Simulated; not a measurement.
Si:
```cif
data_Si2
_chemical_formula_sum 'Si2'
_space_group_name_H-M_alt 'P63/mmc'
_space_group_IT_number 194
_space_group_name_Hall '-P 6c 2c'
_cell_length_a 2.69608
_cell_length_b 2.69608
_cell_length_c 4.43023
_cell_angle_alpha 90.000
_cell_angle_beta 90.000
_cell_angle_gamma 120.000
loop_
_atom_site_label
_atom_site_type_symbol
_atom_site_symmetry_multiplicity
_atom_site_Wyckoff_symbol
_atom_site_fract_x
_atom_site_fract_y
_atom_site_fract_z
_atom_site_occupancy
Si1 Si 2 d 0.66667 0.33333 0.25000 1
```

Relaxed with PBEsol.

Task: Decompose the optical modes at the zone centre into irreducible representations, and say which are infrared and Raman allowed.

Result: Point group 6/mmm: Γ_opt = B1g + E2g. Infrared: none. Raman: E2g.

Task: Assign frequencies (DFPT, plane-wave PAW PBEsol).

Result: E2g 96i, B1g 278 cm⁻¹.

Subscripts of B labels follow the axes of the standard setting.

Space group P6_3/mmc (hcp (Mg type)). The start of the workflow was typed in or built on a structure type; the Crystallography Open Database copy checked does not list it. It is not the phase usual at ambient conditions (space group No. 227). The cell was relaxed with PBEsol under the symmetry of its start. At this level the phase is dynamically unstable (imaginary phonons). As this level gives no gap, phonon frequencies hold no LO–TO term and depend on the k-mesh and smearing (Fermi–Dirac, 0.1 eV here).

Potentials: the earlier of the program's two PAW sets. The files were generated under PBE; for other functionals the program regenerates the frozen cores, and for LDA and PBEsol the local potential too.
